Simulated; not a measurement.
An input:

Input:
```yaml
crystal:
  lattice:
    - [-1.8953595758, 1.8953595758, 4.3347399572]
    - [1.8953595758, -1.8953595758, 4.3347399572]
    - [1.8953595758, 1.8953595758, -4.3347399572]
  atoms:
    - { symbol: Ta, position: [0.0, 0.0, 0.0] }
    - { symbol: Ga, position: [0.5, 0.5, 0.0] }
    - { symbol: Ga, position: [0.75, 0.25, 0.5] }
    - { symbol: Ga, position: [0.25, 0.75, 0.5] }
kpoints:
  mp_grid: { grid: [15, 15, 15] }
hamiltonian:
  xc: r2scan
  pseudopotentials: { paw: { folder: ./paw }, kind: paw }
scf:
  occupations: { method: gaussian, width: 0.1 }
relax:
  f_tol: 0.01
  max_steps: 60
  cell: { stress_tol: 0.015 }
output: { eigenvalues: true }
```

Q: How many symmetry operations and irreducible k-points will the run report?

A: 16 operations, 288 of 3375 k-points.

Q: With a cutoff of 500 eV, how many plane waves at Γ?

A: 1587.

It took about 4 core-minutes (a rough figure) on shared server cores.

Space group I4/mmm. The first step of the workflow began from a Materials Project structure, measured or hypothetical; the Crystallography Open Database files this formula in space group No. 139, but the cells were not matched. Its standing as an ambient phase is unchecked. The r²SCAN relaxation kept the symmetry of its start; its stability against distortions is not shown here. The run is not spin-polarised. Scalar-relativistic: spin–orbit coupling is off unless named, which matters more the heavier the elements.

Potentials: the earlier of the program's two PAW sets. The files were generated under PBE; for other functionals the program regenerates the frozen cores, and for LDA and PBEsol the local potential too.

The program is a plane-wave DFT code.
